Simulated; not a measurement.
The relaxed structure here is a generated cell of TiCo: the first start was made by placing the elements on the sites of a structure type, and the end was not matched to a known phase here, so it may be hypothetical. Known forms of TiCo include space group No. 221.

The end point of a relaxation of TiCo. Level of theory: PBEsol (plane waves to 420 eV, PAW, scalar-relativistic).

```cif
data_Co2Ti2
_chemical_formula_sum 'Ti2 Co2'
_space_group_name_H-M_alt 'P 1'
_space_group_IT_number 1
_cell_length_a 3.69154
_cell_length_b 3.69154
_cell_length_c 5.21384
_cell_angle_alpha 90.000
_cell_angle_beta 90.000
_cell_angle_gamma 120.000
loop_
_space_group_symop_operation_xyz
  'x, y, z'
loop_
_atom_site_label
_atom_site_type_symbol
_atom_site_fract_x
_atom_site_fract_y
_atom_site_fract_z
_atom_site_occupancy
Ti1 Ti 0.66667 0.33333 0.17941 1
Ti2 Ti 0.33333 0.66667 0.82059 1
Co1 Co 0.66667 0.33333 0.65428 1
Co2 Co 0.33333 0.66667 0.34572 1
```

**Question.** Find the space group and the Wyckoff positions (tolerance 0.01 Å).

**Answer.** Space group P-3m1 (No. 164); a = b = 3.692 Å, c = 5.214 Å, α = β = 90.00°, γ = 120.00°

```json
[
 {"atom": "Ti", "site": "2d", "symmetry": "3m.", "x": "0.6667", "y": "0.3333", "z": "0.1794"},
 {"atom": "Co", "site": "2d", "symmetry": "3m.", "x": "0.3333", "y": "0.6667", "z": "0.3457"}
]
```

**Question.** Give the shortest distances between elements (the closest pairs, up to four, under 3.6 Å).

**Answer.** Co–Ti 2.30 Å; Co–Co 2.67 Å; Ti–Ti 2.84 Å.

Volume per atom: 15.38 Å³
Band gap: zero (metallic)
Density of states at the Fermi level: about 0.79 states/eV/atom (0.05 eV Fermi–Dirac broadening, 15×15×9 k-mesh)

No spin polarisation in the result. A magnetic state may lie lower.

The run could not lose the symmetry of its start, so the end can be a saddle point.

It was reached from a disturbed copy of a P6₃/mmc (No. 194) cell, against which it lies -0.20 eV/atom.
